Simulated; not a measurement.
Raman lines of transverse zone-centre modes from LDA in a plane-wave PAW code:

ω (cm⁻¹): 1386 (vs)

Problem. Pick the material that matches.
A) WN, P-6m2 (N on 1a, W on 1d)
B) BP, Pnma (B on 4c, P on 4c)
C) TaN, P-62m (Ta on 1a, Ta on 2d, N on 3f)
D) BN, P6_3/mmc (B on 2d, N on 2c)

Solution. D, BN, P6_3/mmc (B on 2d, N on 2c)

The LDA relaxation kept the symmetry of its start. A crystal of weakly bound layers computed without a dispersion correction: the cell and the soft elastic constants depend strongly on that.

Potentials: the earlier of the program's two PAW sets. The files were generated under PBE; for other functionals the program regenerates the frozen cores, and for LDA and PBEsol the local potential too.
